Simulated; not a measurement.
A scan (energy over volume and axial ratio; atoms clamped) gave these values. Level of theory: PBE (plane waves to 420 eV, PAW, scalar-relativistic).

Shear modulus C′ = (C11 − C12)/2 (fit, atoms clamped): 68 GPa

Of these crystals, all scanned alike, which one is it?
A) BeSe (zinc blende)
B) Mg₂Sn (antifluorite type, space group Fm-3m)
C) ScPt₃ (Cu3Au type)
D) C (diamond)

C, ScPt₃ (Cu3Au type). The others have, for the shear modulus C′ = (C11 − C12)/2: BeSe 39 GPa, Mg2Sn 22 GPa, C 463 GPa

All were relaxed with their symmetry unable to fall. At this level the bands of Mg2Sn touch or barely overlap; measurements give the solid a gap. ScPt3 is run without spin polarisation. Spin-orbit coupling is left out. With partly filled bands, the response to shear is sensitive to the k mesh, so small differences along c/a are uncertain.

(Under strain, the slope of the energy per volume gives the stress and its curvature an elastic modulus.)
